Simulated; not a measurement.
**Be3H8: balancing the decomposition**

Level of theory: DFT PBE, scalar-relativistic, plane waves, PAW. Settings: cutoff 420 eV, Γ-centred meshes spaced at most about 0.3 Å⁻¹, and about 0.25 Å⁻¹ or finer for metals (2π included), Gaussian smearing. No spin polarisation.

Formation energies are uncorrected and refer to the elements' standard structures at the same level (H₂ as a molecule).

Temperature and zero-point effects are left out. No dispersion correction is applied, so the spacing and binding between layers, chains or molecules are poorly described (Be3H8 P-3m1). With hydrogen, zero-point motion can shift formation energies by some tens of meV/atom.

A trial structure of Be3H8 (reached from: random cell; relaxed: space group P-3m1 (No. 164), a = 4.150 Å, c = 4.717 Å) has a formation energy of 0.524 eV/atom. At its composition the lowest mixture among the elements and 1 reference phase computed alike (others may be missing) consists of these:

| phase | source | ΔE_f (eV/atom) |
| --- | --- | --- |
| H2 (gas) | element | 0.000 |
| BeH2 (Ibam) | Materials Project | -0.053 |

**Question.** Write the balanced decomposition and find its energy per atom, per formula unit and per mole of formula units.

**Answer.** Balancing Be and H gives Be3H8 → H2 + 3 BeH2. The left side holds 11 atoms, and the products take 2/11 (H2) and 9/11 (BeH2) of them. The mixture therefore lies at 2/11 × (0.000) + 9/11 × (-0.053) = -0.043 eV/atom. The reaction energy is -0.043 − (0.524) = -0.567 eV/atom. Times 11 atoms that is -6.237 eV per Be3H8, and times 96.485 it is -602 kJ per mole of Be3H8. Decomposition is downhill, so the trial structure is unstable against this mixture. Entropy of the gas would favour the products further at finite temperature.
